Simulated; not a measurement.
## How far is this HfBr2F2 from the hull?

These are results of an electronic-structure code, DFT PBE, scalar-relativistic, plane waves, PAW, not measurements. Settings: cutoff 420 eV, Γ-centred meshes spaced at most about 0.3 Å⁻¹, and about 0.25 Å⁻¹ or finer for metals (2π included), Gaussian smearing. No spin polarisation.

Formation energies are uncorrected and refer to the elements' standard structures at the same level (F₂ as a molecule). The references include crystalline Br.

All energies are static (0 K, no zero-point motion). No dispersion correction is applied, so the spacing and binding between layers, chains or molecules are poorly described (HfBr4 Pa-3). Spin–orbit coupling, which can matter for Hf, is left out. The reference form of Br is held partly by dispersion forces, which this level lacks.

The competitors are the elements and 4 reference phases of this chemical system (from databases or known types: BrF3, BrF5, HfBr4, HfF4), relaxed at the same level; other known phases may be missing.

The candidate was reached from: Yb2CdPd2 type (P4/mbm).

```
Hf Br F
1.0
     5.93749    0.00000    0.00000
     0.00000    5.93749    0.00000
     0.00000    0.00000    5.09604
Hf Br F
2 4 4
Direct
  0.00000 0.00000 0.00000
  0.50000 0.50000 0.00000
  0.31978 0.81978 0.50000
  0.81978 0.68022 0.50000
  0.18022 0.31978 0.50000
  0.68022 0.18022 0.50000
  0.31435 0.18565 0.00000
  0.81435 0.31435 0.00000
  0.18565 0.68565 0.00000
  0.68565 0.81435 0.00000
```

The lowest competing mixture at this composition:

| phase | space group | source | share of atoms | ΔE_f (eV/atom) |
| --- | --- | --- | --- | --- |
| HfBr4 | Pa-3 (No. 205) | Materials Project | 0.5000 | -1.379 |
| HfF4 | C2/c (No. 15) | Materials Project | 0.5000 | -3.710 |

Task: What are the hull's energy here, the candidate's formation energy and its margin?

Result: The hull lies at -2.545 eV/atom, the weighted sum of the last column. The candidate has -1.642 eV/atom, which is 0.90 eV/atom above it. The candidate matches no cell in the subsets of the Crystallography Open Database and the Materials Project at hand. A phase this far over the hull is unlikely to be made.
